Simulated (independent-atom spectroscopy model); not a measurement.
**Na₂SnF₆: photoelectron survey**

Material: Na₂SnF₆, density 3.658 g/cm³ (from a DFT-relaxed cell). Peak areas are calculated for a homogeneous solid (computed cross sections, dipole angular factors, TPP-2M paths, tabulated binding energies of the elements, no chemical shifts). The TPP-2M gap parameter is set to 0, which shortens the paths if the solid is an insulator. Listed are full shells bound by more than 14 eV, with kinetic energy above 150 eV and area above 1 % of the strongest (a doublet is listed only if both partners pass the cuts on binding and kinetic energy, and then whole if its stronger partner passes 1 %); Auger lines and the 2s levels of N, O and F are left out, and shallow levels are bands in real solids.

Conditions: photon energy 1486.7 eV, 60° between source and analyser.

```csv
binding energy (eV),assignment,relative intensity
23.9,Sn 4d5/2,9.1
24.9,Sn 4d3/2,6.3
30.5,Na 2p,2.1
63.5,Na 2s,5.0
83.6,Sn 4p,15.1
137.1,Sn 4s,4.5
484.9,Sn 3d5/2,61.9
493.2,Sn 3d3/2,42.5
685.4,F 1s,100.0
714.6,Sn 3p3/2,33.8
756.5,Sn 3p1/2,15.8
884.7,Sn 3s,10.2
1070.8,Na 1s,41.0
```
